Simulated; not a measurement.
NiAu (P4/nmm), relaxed with PBE (plane waves, PAW): a = 2.8543 Å, b = 2.8543 Å, c = 7.0999 Å, α = 90.00°, β = 90.00°, γ = 90.00°.

| Item | Result |
|---|---|
| ΔH_f (eV/atom) | 0.08 |
| spin order, net moment (μB/atom) | ferromagnetic; net 0.25 |

Q: The same phase is relaxed and computed with r²SCAN in the same code. What are the cell and these values now?

A: a = b = 2.8251 Å, c = 7.0589 Å, α = β = γ = 90.00°.

* **ΔH_f (eV/atom)**: 0.09
* **spin order, net moment (μB/atom)**: ferromagnetic; net 0.34

Spin orders computed, not proven ground states: NiAu, P4/nmm (Au on 2c, Ni on 2c) with PBE ferromagnetic; NiAu, P4/nmm (Au on 2c, Ni on 2c) with r²SCAN ferromagnetic. Typed or built starts, not in the databases checked: NiAu, P4/nmm (Au on 2c, Ni on 2c). All cells were relaxed under the symmetry of their starts (and spin orders); stability against distortions was not tested throughout. Spin–orbit coupling is left out wherever it is not named.

Potentials: the earlier of the program's two PAW sets. The files were generated under PBE; for other functionals the program regenerates the frozen cores, and for LDA and PBEsol the local potential too.

The program is a plane-wave DFT code.

Formation energies count from the lowest solids of the elements computed at the same level, not from gases.
